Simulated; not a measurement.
HfB2:
```
CELL_PARAMETERS angstrom
      3.10315     0.00000     0.00000
     -1.55158     2.68741     0.00000
      0.00000     0.00000     3.42198
ATOMIC_POSITIONS crystal
  Hf 0.00000 0.00000 0.00000
  B  0.33333 0.66667 0.50000
  B  0.66667 0.33333 0.50000
```

Relaxed with LDA.

Problem. Decompose the optical modes at the zone centre into irreducible representations, and say which are infrared and Raman allowed.

Solution. Point group 6/mmm: Γ_opt = A2u + B1g + E1u + E2g. Infrared: A2u, E1u. Raman: E2g.

Problem. Assign frequencies (DFPT, LDA (plane waves, PAW)).

Solution. E1u 458, A2u 485, B1g 568, E2g 831 cm⁻¹.

Subscripts of B labels follow the axes of the standard setting.

Space group P6/mmm. The LDA relaxation kept the symmetry of its start; of distortions, only those at the zone centre were tested. No spin polarisation was allowed. As this level gives no gap, phonon frequencies hold no LO–TO term and depend on the k-mesh and smearing (Fermi–Dirac, 0.1 eV here). Spin–orbit coupling is left out wherever it is not named.

Potentials: the later of the program's two PAW sets.
